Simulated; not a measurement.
LaHO₂ in space group P2_1/m (No. 11; La on 2e, H on 2e, O on 2e, O on 2e) at seven volumes, r²SCAN in a plane-wave PAW code, shape and atoms relaxed at each. One row is withheld.

| V (Å³/atom) | P (GPa) | gap on the k-mesh (eV) |
|---|---|---|
| 12.234 | 10.41 | 4.69 |
| 12.637 | 6.39 | 4.60 |
| 13.040 | ? | ? |
| 13.444 | 0.01 | 4.42 |
| 13.847 | -2.53 | 4.34 |
| 14.250 | -4.69 | 4.26 |
| 14.654 | -6.53 | 4.20 |

Task: Fit the shown pressures and predict the withheld one.

Result: P = (3/2)B₀(x^(7/2) − x^(5/2))[1 + (3/4)(B′ − 4)(x − 1)] with x = (V₀/V)^(2/3). Least squares on the six rows gives V₀ = 13.444 Å³/atom, B₀ = 90.7 GPa, B′ = 4.16. At V = 13.040, x = 1.0205 and P = 2.95 GPa. The run itself gave 2.95 GPa.

Task: Do the same for the gap.

Result: A parabola in y = ln(V/V₀) gives E_g = 4.42 + (-2.7)y + (2)y² eV; at y = -0.0305 that is 4.50 eV. The run gave 4.50 eV.

The first step of the workflow began from a Materials Project structure, measured or hypothetical; the Crystallography Open Database copy checked does not list it. Whether it is the stable phase at ambient conditions was not checked. Symmetry was held in the r²SCAN relaxation; whether a distortion lowers the energy is not shown. Scalar-relativistic: spin–orbit coupling is off unless named, which matters more the heavier the elements.

Potentials: the later of the program's two PAW sets.
